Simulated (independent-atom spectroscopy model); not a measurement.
# X-ray reflectivity of WS₂ / SiC

Simulated: specular X-ray reflectivity by Parratt recursion with Névot-Croce roughness and Henke factors; no beam divergence or background; θ is the grazing angle of incidence, not 2θ. Photon energy 17479.3 eV; layers from the top.

| layer | density (g/cm³) | thickness (nm) | roughness of its top (nm) |
| --- | --- | --- | --- |
| WS₂ | 6.77 | 2.34 | 0.51 |
| SiC | 3.21 | substrate | 0.11 |

(θ (°), log₁₀ R): (0.100, -0.04), (0.150, -0.99), (0.200, -1.48), (0.250, -1.81), (0.300, -2.07), (0.350, -2.30), (0.400, -2.53), (0.450, -2.75), (0.500, -2.98), (0.550, -3.23), (0.600, -3.49), (0.650, -3.78), (0.700, -4.11), (0.750, -4.50), (0.800, -5.02), (0.850, -5.82), (0.900, -6.65), (0.950, -5.77), (1.000, -5.43), (1.050, -5.27), (1.100, -5.21), (1.150, -5.20), (1.200, -5.24), (1.250, -5.30), (1.300, -5.39), (1.350, -5.49), (1.400, -5.61), (1.450, -5.73), (1.500, -5.85), (1.550, -5.96), (1.600, -6.06), (1.650, -6.14), (1.700, -6.21), (1.750, -6.26), (1.800, -6.31), (1.850, -6.35), (1.900, -6.39), (1.950, -6.43), (2.000, -6.48), (2.050, -6.53)

The reflectivity stays below one half from 0.15° on. Away from its ends the grid shows 1 minimum deeper than 0.02 in log₁₀ R, and log₁₀ R is -6.5 at 2.05°.
